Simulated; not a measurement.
Input and command of a calculation (plane waves; scalar-relativistic PAW potentials unless the input names others):

```yaml
crystal:
  lattice:
    - [0.0, 0.0, -5.573513349]
    - [-5.3366990997, -3.0811446618, 0.0]
    - [0.0, 6.1622893236, 0.0]
  atoms:
    - { symbol: Sb, position: [0.5542859855, 0.3333333333, 0.3333333333] }
    - { symbol: Ga, position: [0.4894983013, 0.6666666667, 0.0] }
    - { symbol: Ga, position: [0.4894983013, 0.0, 0.6666666667] }
    - { symbol: Sb, position: [-0.0433580125, 0.6796943634, 0.6796943634] }
    - { symbol: Sb, position: [-0.0433580125, -0.0130276967, 0.3333333333] }
    - { symbol: Sb, position: [-0.0433580125, 0.3333333333, -0.0130276967] }
    - { symbol: "N", position: [0.2056545526, 0.3333333333, 0.3333333333] }
    - { symbol: "N", position: [0.1265753756, 0.6666666667, 0.0] }
    - { symbol: "N", position: [0.1265753756, 0.0, 0.6666666667] }
    - { symbol: "N", position: [0.6293287152, 0.8975622817, 0.8975622817] }
    - { symbol: "N", position: [0.6293287152, -0.2308956151, 0.3333333333] }
    - { symbol: "N", position: [0.6293287152, 0.3333333333, -0.2308956151] }
basis:
  ecutwfc: 420
kpoints:
  mp_grid: { grid: [0, 6, 6] }
hamiltonian:
  xc: pbe
scf:
  occupations: { method: gaussian, width: 0.02 }
  max_iter: 60
output:
  forces: true
  eigenvalues: true
  stress: true
```

```bash
dft run input.yaml --threads 2 --pin off --max-ram 5120MiB --backend cpu --events-out ev --progress --plain --runs-dir out
```

Problem. What will the program do with this input?

Solution. The program refuses it, because of a mesh with a zero (kpoints.mp_grid.grid: [6, 6, 6] → [0, 6, 6]). With the sound run's settings it is accepted.

Abridged log:
```
Error: invalid value for `kpoints.mp_grid.grid`: each dimension must be in 1..=255
```